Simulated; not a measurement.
Input:

PbI2:
```cif
data_I4Pb2
_chemical_formula_sum 'Pb2 I4'
_space_group_name_H-M_alt 'P 1'
_space_group_IT_number 1
_cell_length_a 15.92544
_cell_length_b 15.92544
_cell_length_c 15.92544
_cell_angle_alpha 16.879
_cell_angle_beta 16.879
_cell_angle_gamma 16.879
loop_
_space_group_symop_operation_xyz
  'x, y, z'
loop_
_atom_site_label
_atom_site_type_symbol
_atom_site_fract_x
_atom_site_fract_y
_atom_site_fract_z
_atom_site_occupancy
Pb1 Pb 0.00000 0.00000 0.00000 1
Pb2 Pb 0.50000 0.50000 0.50000 1
I1 I 0.87281 0.87281 0.87281 1
I2 I 0.12719 0.12719 0.12719 1
I3 I 0.70615 0.70615 0.70615 1
I4 I 0.29385 0.29385 0.29385 1
```

This is the PBE-relaxed structure.

Task: All from plane-wave PAW PBE, unless another level is named. Estimate the smallest direct gap on the standard path.

Result: 2.56 eV.

Task: Next, the conduction-band minimum?

Result: at Γ.

Task: What about the weight of the conduction-edge state by species (Voronoi cells)?

Result: Pb 62 %, I 38 %.

Space group R-3m. The workflow started from a Materials Project entry (that database holds measured and hypothetical structures alike); the Crystallography Open Database files this formula in space group No. 166, but the cells were not matched. It is not the phase usual at ambient conditions (space group No. 164). The cell was relaxed with PBE under the symmetry of its start; whether a distortion lowers the energy is not shown. A crystal of weakly bound layers computed without a dispersion correction: the cell and the soft elastic constants depend strongly on that. Spin–orbit coupling is left out wherever it is not named.

Potentials: the later of the program's two PAW sets.
